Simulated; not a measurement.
# Fields on a plane of HgO (space group Pnma)

```
HgO
1.0
    6.61388     0.00000     0.00000
    0.00000     5.55467     0.00000
    0.00000     0.00000     3.58052
Hg O
4 4
Cartesian
  4.06712   4.16600   2.67471
  2.54676   1.38867   0.90581
  5.85369   1.38867   0.88445
  0.76018   4.16600   2.69607
  5.71027   4.16600   0.27557
  0.90360   1.38867   3.30495
  4.21054   1.38867   2.06583
  2.40334   4.16600   1.51469
```

The slice is a (100) plane (indices of the conventional cell) through the point (0.637, 0.250, 0.577) (fractional), spanned by u = [001] and v = [010] in vectors of this cell: u (3.58 Å) and v (5.55 Å, at 90° to u). It covers one period; positions are fractions (u, v).

Atoms on it: Hg at (0.17, 0.50), 0.1 Å off the plane; O at (0.00, 0.00). Other atoms lie within 1 Å of the plane.

Calculation: PBEsol (plane waves to 420 eV, PAW, scalar-relativistic). k mesh 5×6×9. Inside the PAW spheres the values are not all-electron values, and peaks at nuclei hang on which shells count as valence. HgO was relaxed with its symmetry unable to fall. Spin-orbit coupling is left out, though Hg is heavy.

```
v \ u  0.00  0.15  0.31  0.46  0.62  0.77  0.92
-----  ----  ----  ----  ----  ----  ----  ----
0.90    0.4  -0.1  -1.0  -1.3  -1.0  -0.5   0.2
0.80   -0.7  -0.8  -1.2  -1.4  -1.4  -1.1  -0.7
0.70   -0.6  -0.3  -0.5  -1.1  -1.4  -1.3  -0.9
0.60    0.3   0.8   0.5  -0.5  -1.2  -1.1  -0.2
0.50    0.7   1.2   0.9  -0.2  -1.0  -0.9   0.1
0.40    0.3   0.8   0.5  -0.5  -1.2  -1.1  -0.2
0.30   -0.6  -0.3  -0.5  -1.1  -1.4  -1.3  -0.9
0.20   -0.7  -0.8  -1.2  -1.4  -1.4  -1.1  -0.7
0.10    0.4  -0.1  -1.0  -1.3  -1.0  -0.5   0.2
0.00    0.9   0.4  -0.7  -1.1  -0.8  -0.2   0.7
```

Values: log₁₀ of the valence density in e/Å³. The scale is logarithmic, as a density can span decades between atoms and voids.

```
|22111100000000000000003366|
|11000000000000000000000011|
|00000000000000000000000000|
|00000000000000000000000000|
|00000000000000000000000000|
|00000000000000000000000000|
|00000000000000000000000000|
|00000000000000000000000000|
|00001100000000000000000000|
|00111100000000000000000000|
|00001100000000000000000000|
|00000000000000000000000000|
|00000000000000000000000000|
|00000000000000000000000000|
|00000000000000000000000000|
|00000000000000000000000000|
|00000000000000000000000000|
|11000000000000000000000011|
|22111100000000000000003366|
|33111100000000000000005599|
```
Scale: ten equal steps from 0.001 (start of '0') to 0.338 (end of '9'), in the order '0123456789'. Values: density of the lowest conduction band (whole band as if filled, smooth part) in e/Å³. The map has 13 points along u (two characters each, u = 0 at the left) and 20 along v (v = 0 in the bottom row). 

* **Element round which the density of the highest valence band (whole band, smooth part) is largest on this plane**: O
* **Element round which the density of the lowest conduction band (whole band as if filled, smooth part) is largest on this plane**: O
